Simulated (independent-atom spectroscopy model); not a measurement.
## Photoelectron survey of W

Material: W, density 19.3 g/cm³ (nominal value). Simulated survey. Each area is atoms × Dirac-Hartree-Slater cross section × dipole angular factor (unpolarised light) × TPP-2M mean free path, with flat transmission and tabulated elemental binding energies, so there are no chemical shifts. The TPP-2M gap parameter is set to 0, which shortens the paths if the solid is an insulator. Listed are full shells bound by more than 14 eV, with kinetic energy above 150 eV and area above 1 % of the strongest (a doublet is listed only if both partners pass the cuts on binding and kinetic energy, and then whole if its stronger partner passes 1 %); Auger lines and the 2s levels of N, O and F are left out, and shallow levels are bands in real solids.

Conditions: photon energy 1486.7 eV, 60° between source and analyser.

```tsv
binding energy (eV)	assignment	relative intensity
31.4	W 4f7/2	62.3
33.6	W 4f5/2	49.1
36.8	W 5p3/2	9.6
45.3	W 5p1/2	4.3
75.6	W 5s	4.5
243.5	W 4d5/2	100.0
255.9	W 4d3/2	68.4
423.6	W 4p3/2	48.9
490.4	W 4p1/2	18.9
594.1	W 4s	15.6
```
